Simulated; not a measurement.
Formation energies at 0 K from the unnamed program at the PBEsol level (PAW), against the elements in the same set-up, with no fitted corrections:

| phase | ΔH_f (eV/atom) |
|---|---|
| Co3Mo, P6_3/mmc (Co on 6h, Mo on 2c) | -0.104 |
| Co7Mo6, R-3m (Pearson symbol hR13) | -0.067 |
| CoMo, L1₀ or tetragonal B2 | -0.008 |

**Question.** Is CoMo, L1₀ or tetragonal B2 stable against these phases and the elements?

**Answer.** The lowest competing mixture is 0.67 Co3Mo + 0.33 Mo (fractions of atoms). CoMo lies 62 meV/atom above this mixture and would decompose. The full set behind this holds at least three quarters of the ordered compounds of these elements in the selection from the Crystallography Open Database that was checked; others could change the result.

Spin orders computed, not proven ground states: Co3Mo, P6_3/mmc (Co on 6h, Mo on 2c) ferrimagnetic; Co7Mo6, R-3m (Pearson symbol hR13) ferromagnetic. Typed or built starts, not in the databases checked: CoMo, L1₀ or tetragonal B2. Standing as an ambient phase not checked: Co3Mo, P6_3/mmc (Co on 6h, Mo on 2c); Co7Mo6, R-3m (Pearson symbol hR13). Began spin-polarised and lost the moments: CoMo, L1₀ or tetragonal B2. All cells were relaxed under the symmetry of their starts (and spin orders); stability against distortions was not tested throughout. Spin–orbit coupling is left out wherever it is not named.

Potentials: the later of the program's two PAW sets.

Formation energies count from the lowest solids of the elements computed at the same level, not from gases.
